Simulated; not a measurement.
A: TiPbO3 (cubic perovskite), a = b = c = 3.9664 Å, α = β = γ = 90.00°
B: BAs (zinc blende), a = b = c = 4.8093 Å, α = β = γ = 90.00°
C: CuI (zinc blende), a = 6.079 Å, b = 6.079 Å, c = 6.079 Å, α = 90.00°, β = 90.00°, γ = 90.00°
D: Mg₂Si (antifluorite type, space group Fm-3m), a = 6.365 Å, b = 6.365 Å, c = 6.365 Å, α = 90.00°, β = 90.00°, γ = 90.00°
E: Na (bcc, W type), a = b = c = 4.197 Å, α = β = γ = 90.00°

Scan: energy against volume (even scaling of the relaxed cell, symmetry kept). All come from one method, each on a k mesh of its own. All were relaxed with their symmetry unable to fall. CuI is run without spin polarisation. Spin-orbit coupling is left out. This is a high-temperature form of TiPbO3. TiPbO3 is run without spin polarisation.

Rank these by bulk modulus (fitted) (highest first), as PBE (plane waves to 420 eV, PAW, scalar-relativistic) gives it.

A (173 GPa), B (131 GPa), D (54.0 GPa), C (38.9 GPa), E (7.8 GPa)

(A scan under strain: stresses follow from slopes of the energy per volume, elastic moduli from its curvatures.)
